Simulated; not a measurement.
Relaxed-ion elastic tensor of LaNiO3 in space group R-3c (No. 167; La on 6a, Ni on 6b, O on 18e) in GPa (Voigt order), plane-wave PAW PBEsol; density 7.46 g/cm³, 10.93 Å³ per atom.

```tsv
	1	2	3	4	5	6
1	240	183	142	39.7	0.0	0.0
2	183	240	142	-39.7	0.0	0.0
3	142	142	315	0.0	0.0	0.0
4	39.7	-39.7	0.0	62.5	0.0	0.0
5	0.0	0.0	0.0	0.0	62.5	39.7
6	0.0	0.0	0.0	0.0	39.7	28.2
```

Problem. Is the crystal mechanically stable?

Solution. Yes: the smallest eigenvalue of C is 2.1 GPa.

Problem. Work out the Voigt and Reuss bounds. Is their mean of use?

Solution. K_V = 192, K_R = 191; G_V = 52.5, G_R = 5.0 GPa. The bounds lie so far apart that a Hill average or a Debye temperature from it would say little.

The workflow started from a Materials Project entry (that database holds measured and hypothetical structures alike); the Crystallography Open Database files this formula in space group No. 167, but the cells were not matched. Whether it is the stable phase at ambient conditions was not checked. The cell was relaxed with PBEsol under the symmetry of its start; of distortions, only those at the zone centre were tested. The workflow began spin-polarised and lost its moments. No Hubbard U is applied. As this level gives no gap, shear constants depend on the k-mesh and smearing (Fermi–Dirac, 0.1 eV here). On the denser mesh and wider smearing of the elastic run this cell carries a stress of 0.3 GPa. Spin–orbit coupling is left out wherever it is not named.

Potentials: the later of the program's two PAW sets.
